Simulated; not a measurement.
Given:

GaN:
Space group F-43m (No. 216); a = b = c = 4.5484 Å, α = β = γ = 90.00°

| atom | site | symmetry | x | y | z |
|---|---|---|---|---|---|
| N | 4c | -43m | 0.2500 | 0.2500 | 0.2500 |
| Ga | 4a | -43m | 0.0000 | 0.0000 | 0.0000 |
(The calculation used a cell of 2 atoms; values per cell refer to that cell.)

This is the PBE-relaxed structure.

Q: All from PBE (plane waves, PAW), unless another level is named. Estimate the static dielectric constant ε0 (ions relaxed, cell fixed).

A: 11.0.

Q: What about the Born charges (a third of the trace)?

A: N -2.69, Ga +2.69 e.

Q: And the electronic dielectric constant ε∞ (DFPT)?

A: 6.15.

Q: Predict the Bader charges.

A: N -1.54, Ga +1.54 e.

The PBE relaxation kept the symmetry of its start; phonons on a q-mesh show no instability. Scalar-relativistic: spin–orbit coupling is off unless named, which matters more the heavier the elements.

Potentials: the later of the program's two PAW sets.
